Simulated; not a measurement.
Property card for Li$_{6}$SI$_{2}$O

Li6SI2O:
```
CELL_PARAMETERS angstrom
      0.00000     4.42512     4.42512
      4.42512     0.00000     4.42512
      4.42512     4.42512     0.00000
ATOMIC_POSITIONS crystal
  Li 0.27557 0.72443 0.72443
  Li 0.72443 0.27557 0.27557
  Li 0.72443 0.27557 0.72443
  Li 0.27557 0.72443 0.27557
  Li 0.72443 0.72443 0.27557
  Li 0.27557 0.27557 0.72443
  I  0.25000 0.25000 0.25000
  I  0.75000 0.75000 0.75000
  S  0.00000 0.00000 0.00000
  O  0.50000 0.50000 0.50000
```

Space group Fm-3m (No. 225); conventional cell a = 8.8502 Å, b = 8.8502 Å, c = 8.8502 Å, α = 90.00°, β = 90.00°, γ = 90.00°.

Method: plane-wave PAW PBE. Structure relaxed to zero pressure with the same functional. Other levels are named where they apply.

### Cell and energy

```yaml
volume_per_atom: 17.33 Å³
density: 3.29 g/cm³
Formation energy from the elements (no fitted shifts): -1.39 eV/atom
```

### Electronic structure

```yaml
band_gap: 3.57 eV (direct)
valence_band_maximum: at X
conduction_band_minimum: at X (3 equivalent valleys)
electron_effective_mass: 0.18, 0.59, 0.59 mₑ (principal values)
Electron effective mass with spin–orbit coupling: 0.18, 0.59, 0.59 mₑ (principal values)
Hole effective mass with spin–orbit coupling: 0.80, 0.92, 0.92 mₑ (principal values)
Gap with spin–orbit coupling: 3.50 eV
```

### Mechanics

```yaml
Bulk modulus (Birch–Murnaghan fit): 35.2 GPa
Pressure derivative B′: 4.1
```

The start of the workflow was typed in or built on a structure type; neither database checked (COD, Materials Project) lists it. Its standing as an ambient phase is unchecked. The cell was relaxed with PBE under the symmetry of its start; its stability against distortions is not shown here. The volume moved by 23 % from the start of the relaxation. The references are the lowest solids computed at this level, not always the standard phases (solids in place of the gases). Scalar-relativistic: spin–orbit coupling is off unless named, which matters more the heavier the elements.

Potentials: the later of the program's two PAW sets.
